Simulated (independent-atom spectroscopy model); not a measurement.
**X-ray reflectivity of Au / GaN**

Model calculation of the specular X-ray reflectivity by Parratt recursion with Névot-Croce roughness and Henke factors; no beam divergence or background; θ is the grazing angle of incidence, not 2θ. Photon energy 6930.3 eV; layers from the top.

```tsv
layer	density (g/cm³)	thickness (nm)	roughness of its top (nm)
Au	18.86	8.75	0.11
GaN	6.15	substrate	0.96
```

```
θ (°)  log₁₀ R
  0.1    -0.02
 0.15    -0.03
  0.2    -0.04
 0.25    -0.05
  0.3    -0.06
 0.35    -0.07
  0.4    -0.09
 0.45    -0.12
  0.5    -0.16
 0.55    -0.21
  0.6    -0.28
 0.65    -0.40
  0.7    -0.59
 0.75    -0.88
  0.8    -1.27
 0.85    -1.67
  0.9    -1.79
 0.95    -1.71
    1    -1.66
 1.05    -1.69
  1.1    -1.78
 1.15    -1.92
  1.2    -2.10
 1.25    -2.31
  1.3    -2.48
 1.35    -2.57
  1.4    -2.58
 1.45    -2.57
  1.5    -2.56
 1.55    -2.59
  1.6    -2.64
 1.65    -2.72
  1.7    -2.81
 1.75    -2.91
  1.8    -3.00
 1.85    -3.07
  1.9    -3.11
 1.95    -3.14
    2    -3.17
 2.05    -3.19
```

The reflectivity stays below one half from 0.65° on. Away from its ends the grid shows 1 minimum deeper than 0.02 in log₁₀ R, and log₁₀ R is -3.2 at 2.05°.
